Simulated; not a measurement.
Total density of states per atom from the unnamed program at the PBE level (PAW), in 0.25 eV bins, energy from the Fermi level:

| E (eV) | states/eV/atom |
|---|---|
| -7.85 | 0.00 |
| -7.60 | 0.00 |
| -7.35 | 0.00 |
| -7.10 | 0.00 |
| -6.85 | 0.00 |
| -6.60 | 0.00 |
| -6.35 | 0.00 |
| -6.10 | 0.00 |
| -5.85 | 0.00 |
| -5.60 | 0.00 |
| -5.35 | 0.00 |
| -5.10 | 0.00 |
| -4.85 | 0.00 |
| -4.60 | 0.00 |
| -4.35 | 0.00 |
| -4.10 | 0.00 |
| -3.85 | 0.13 |
| -3.60 | 1.38 |
| -3.35 | 1.31 |
| -3.10 | 2.05 |
| -2.85 | 0.76 |
| -2.60 | 0.80 |
| -2.35 | 0.76 |
| -2.10 | 1.01 |
| -1.85 | 0.98 |
| -1.60 | 1.18 |
| -1.35 | 0.31 |
| -1.10 | 0.05 |
| -0.85 | 0.14 |
| -0.60 | 0.22 |
| -0.35 | 0.33 |
| -0.10 | 0.63 |
| 0.15 | 1.27 |
| 0.40 | 1.19 |
| 0.65 | 1.01 |
| 0.90 | 0.95 |
| 1.15 | 0.48 |
| 1.40 | 0.93 |
| 1.65 | 1.09 |
| 1.90 | 1.31 |
| 2.15 | 0.48 |
| 2.40 | 0.45 |
| 2.65 | 0.64 |
| 2.90 | 1.02 |
| 3.15 | 0.75 |
| 3.40 | 0.75 |

Task: Which compound is it?
A. As, P-42_1m layer
B. Sn, P-42_1m layer
C. W2CCl2, M2XT2 MXene (fcc sites)-type layer
D. Bi, P-42_1m layer

Result: D, Bi, P-42_1m layer

The layer was typed in or built on a layer type; whether it exists free-standing was not checked. The PBE relaxation kept the symmetry of its start; its stability against distortions is not shown here. Scalar-relativistic: spin–orbit coupling is off unless named, which matters more the heavier the elements.

Potentials: the later of the program's two PAW sets.
